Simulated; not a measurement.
Compressing Y₂AlSi₂: a fit and a missing row

Y₂AlSi₂, Immm, a = 4.077 Å, b = 5.710 Å, c = 8.750 Å. The structure is a COD entry; whether it is the stable form wasn't checked. The program: r2SCAN, PAW, 500 eV, Γ-centred 10×10×10 mesh on 5 atoms, Gaussian smearing 0.10 eV; no spin polarisation. Shape and atoms are relaxed at each volume; pressure is positive in compression.

| V (Å³/atom) | P (GPa) |
| --- | --- |
| 17.926 | ? |
| 18.537 | 10.54 |
| 19.148 | 6.43 |
| 19.759 | 2.96 |
| 20.370 | 0.00 |
| 20.981 | -2.54 |
| 21.592 | -4.72 |
| 22.407 | -7.10 |

Task: Take V0 = 20.370 Å³/atom, fit the third-order Birch–Murnaghan form to the other rows, and predict the missing pressure.

Result: With the Eulerian strain f = ½[(V0/V)^(2/3) − 1] and y = P/[3f(1 + 2f)^(5/2)], the form is the line y = B0 + 1.5 B0 (B0′ − 4) f. Rows (f, y): 0.03244, 92.6; 0.02105, 91.8; 0.01026, 91.4; -0.00975, 91.2; -0.01905, 91.0; -0.03078, 90.1. Means f = 0.0006950, y = 91.350; Σ(Δf)² = 0.003003, ΣΔfΔy = 0.09714; the slope is their ratio. y = 91.33 + 32.35 f GPa, so B0 = 91.3 GPa and B0′ = 4 + 2 × (32.35)/(3 × 91.33) = 4.24. At V = 17.926, f = 0.04447, y = 92.77 and P = 15.31 GPa. The run gave 15.36 GPa, so the fit is 0.05 GPa too low, a small miss on the scale of the series.

Wall time of the runs with 5 atoms in the input, where recorded: r2SCAN fixed-volume relaxation (7 runs), 2.8 to 3.5 min each; r2SCAN cell relaxation, 4.9 min. They ran on one thread of Arm Neoverse V1. Each time covers all that its run computed. The hosts were shared, so the times are rough. The program was a development build.
